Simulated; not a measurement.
## LiCuP₄Ru₂O₁₄, one structure, two calculations

Cell: a Materials Project structure (computed, not necessarily an observed phase).

```yaml
crystal:
  lattice:
    - [4.94709, 0.00000, 0.00000]
    - [-2.00694, 6.51987, 0.00000]
    - [-0.29639, -0.58566, 8.41632]
  atoms:
    - { symbol: Li, position: [0.46241, 0.20431, 0.82813] }
    - { symbol: Cu, position: [0.98525, 0.00431, 0.48807] }
    - { symbol: P, position: [0.39779, 0.75557, 0.80783] }
    - { symbol: P, position: [0.61177, 0.24916, 0.19154] }
    - { symbol: P, position: [0.02361, 0.65797, 0.26852] }
    - { symbol: P, position: [0.96993, 0.34672, 0.72800] }
    - { symbol: Ru, position: [0.49554, 0.50304, 0.49642] }
    - { symbol: Ru, position: [0.99541, 0.99915, 0.00403] }
    - { symbol: O, position: [0.13989, 0.83207, 0.16282] }
    - { symbol: O, position: [0.85627, 0.17557, 0.83914] }
    - { symbol: O, position: [0.49061, 0.75541, 0.63591] }
    - { symbol: O, position: [0.50476, 0.24861, 0.36038] }
    - { symbol: O, position: [0.19322, 0.52637, 0.83496] }
    - { symbol: O, position: [0.79781, 0.47941, 0.15939] }
    - { symbol: O, position: [0.22077, 0.90767, 0.82374] }
    - { symbol: O, position: [0.80087, 0.10648, 0.18146] }
    - { symbol: O, position: [0.25495, 0.57086, 0.32510] }
    - { symbol: O, position: [0.71459, 0.41423, 0.67679] }
    - { symbol: O, position: [0.63068, 0.77829, 0.93697] }
    - { symbol: O, position: [0.37993, 0.21549, 0.05641] }
    - { symbol: O, position: [0.13836, 0.28018, 0.59238] }
    - { symbol: O, position: [0.85222, 0.72062, 0.40670] }
```

Atom numbers follow the list; atoms alike are taken as one site, whose name carries the number of the first.

First run. The numbers come from a DFT calculation (PBE, plane waves and PAW, scalar-relativistic, collinear spin, 420 eV cutoff, Γ-centred 5×3×3 k-points, Fermi–Dirac smearing 0.02 eV). Start moments as typed (μB): 1 on each Ru, none on the rest.

```json
{"site": "Cu", "atom": "2", "V_zz (10²¹ V/m²)": "-3.55", "η": "0.90", "m (μB)": "0.02"}
{"site": "P3", "atom": "3", "V_zz (10²¹ V/m²)": "6.21", "η": "0.17", "m (μB)": "0.00"}
{"site": "P6", "atom": "6", "V_zz (10²¹ V/m²)": "3.73", "η": "0.42", "m (μB)": "0.00"}
{"site": "Ru7", "atom": "7", "V_zz (10²¹ V/m²)": "-13.73", "η": "0.36", "m (μB)": "0.57"}
{"site": "Ru8", "atom": "8", "V_zz (10²¹ V/m²)": "-17.97", "η": "0.10", "m (μB)": "0.61"}
{"site": "O9", "atom": "9", "V_zz (10²¹ V/m²)": "11.28", "η": "0.25", "m (μB)": "0.00"}
{"site": "O10", "atom": "10", "V_zz (10²¹ V/m²)": "10.36", "η": "0.38", "m (μB)": "0.00"}
{"site": "O15", "atom": "15", "V_zz (10²¹ V/m²)": "10.42", "η": "0.33", "m (μB)": "0.02"}
{"site": "O16", "atom": "16", "V_zz (10²¹ V/m²)": "10.60", "η": "0.31", "m (μB)": "0.04"}
{"site": "O17", "atom": "17", "V_zz (10²¹ V/m²)": "12.00", "η": "0.26", "m (μB)": "0.03"}
{"site": "O18", "atom": "18", "V_zz (10²¹ V/m²)": "10.62", "η": "0.25", "m (μB)": "0.01"}
{"site": "O19", "atom": "19", "V_zz (10²¹ V/m²)": "10.77", "η": "0.20", "m (μB)": "0.04"}
{"site": "O20", "atom": "20", "V_zz (10²¹ V/m²)": "10.80", "η": "0.38", "m (μB)": "0.03"}
{"site": "O22", "atom": "22", "V_zz (10²¹ V/m²)": "-11.45", "η": "0.53", "m (μB)": "0.00"}
```

Second run. The same atoms and settings, except that the mesh is 7×5×4 and the Fermi–Dirac smearing is 0.05 eV.

(1) Given the first result, estimate the second.

## Answers

(1) 

```csv
site,atom,V_zz,η,change of V_zz,m (μB)
Cu,2,-3.36,0.84,+0.19,0.03
P3,3,6.22,0.17,+0.01,0.00
P6,6,3.70,0.43,-0.03,0.00
Ru7,7,-11.74,0.45,+1.99,0.56
Ru8,8,-15.48,0.19,+2.49,0.61
O9,9,11.21,0.23,-0.07,0.01
O10,10,10.33,0.37,-0.03,0.00
O15,15,10.41,0.33,-0.01,0.02
O16,16,10.60,0.34,0.00,0.04
O17,17,11.96,0.23,-0.04,0.03
O18,18,10.62,0.26,0.00,0.01
O19,19,10.78,0.21,+0.01,0.04
O20,20,10.82,0.38,+0.02,0.03
O22,22,-11.34,0.53,+0.11,0.01
```

The largest change of V_zz is on Ru8, from -17.97 to -15.48. In per cent, |V_zz| changes by -5 on Cu, -1 to 0 on P, -15 to -14 on Ru, -1 to 0 on O (all sites that start above 2). The table leaves out 8 of the 22 sites, with |V_zz| up to 13.64; their tensors move by 0.07 at most along any direction. The statements above cover all sites.

Without spin–orbit coupling (the program notes it for Ru) the gradients can shift by some per cent, and by up to a factor of two, as the program warns. Semilocal functionals can leave a metal where correlation in the d or f shell opens a gap in the real compound, and that would change the values at and beside Cu and Ru. With these PAW files V_zz is typically within 2 to 3 % of all-electron values, but misses above 10 % occur on Li, Ru. All moments are parallel here, as the start or the cell imposes; many such compounds order antiparallel, where fields and spin densities carried over to other atoms largely cancel. The magnetic order is the one that the run reached from its start moments, not necessarily the measured one (the real compound may not order at all).
For the first run: The largest force is 0.3 eV/Å, so the atoms aren't at the calculated equilibrium and relaxing them would move these values.
For the second run: The program didn't check the stability of this electronic state in full, so a lower one may lie near.

Of two timed runs behind this (inputs of 22 atoms), the shorter took 12 min of wall time and the longer 27 min, on 2 threads of Intel Xeon at 2.5 GHz (Skylake/Cascade Lake). Launch command: `dft run input.yaml --threads 2 --pin off --max-ram 5120MiB --backend cpu --events-out ev --progress --plain --runs-dir out`. The hosts were shared with other jobs. The program was a development build.
